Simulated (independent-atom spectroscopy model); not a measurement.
X-ray reflectivity of Cr / SiC

Simulated: specular X-ray reflectivity by Parratt recursion with Névot-Croce roughness and Henke factors; no beam divergence or background; θ is the grazing angle of incidence, not 2θ. Photon energy 17479.3 eV; layers from the top.

```csv
layer,density (g/cm³),thickness (nm),roughness of its top (nm)
Cr,6.88,2.33,0.78
SiC,3.21,substrate,0.4
```

| θ (°) | log₁₀ R |
| --- | --- |
| 0.1 | -0.02 |
| 0.15 | -0.89 |
| 0.2 | -1.38 |
| 0.25 | -1.72 |
| 0.3 | -2.01 |
| 0.35 | -2.28 |
| 0.4 | -2.54 |
| 0.45 | -2.81 |
| 0.5 | -3.10 |
| 0.55 | -3.39 |
| 0.6 | -3.71 |
| 0.65 | -4.06 |
| 0.7 | -4.44 |
| 0.75 | -4.84 |
| 0.8 | -5.22 |
| 0.85 | -5.49 |
| 0.9 | -5.59 |
| 0.95 | -5.62 |
| 1 | -5.66 |
| 1.05 | -5.73 |
| 1.1 | -5.83 |
| 1.15 | -5.95 |
| 1.2 | -6.08 |
| 1.25 | -6.24 |
| 1.3 | -6.40 |
| 1.35 | -6.56 |
| 1.4 | -6.73 |
| 1.45 | -6.90 |
| 1.5 | -7.06 |
| 1.55 | -7.23 |
| 1.6 | -7.39 |
| 1.65 | -7.55 |
| 1.7 | -7.71 |
| 1.75 | -7.88 |
| 1.8 | -8.04 |
| 1.85 | -8.21 |
| 1.9 | -8.38 |
| 1.95 | -8.56 |
| 2 | -8.73 |
| 2.05 | -8.91 |

The reflectivity stays below one half from 0.15° on. Away from its ends the grid shows no minima deeper than 0.02 in log₁₀ R, and log₁₀ R is -8.9 at 2.05°.
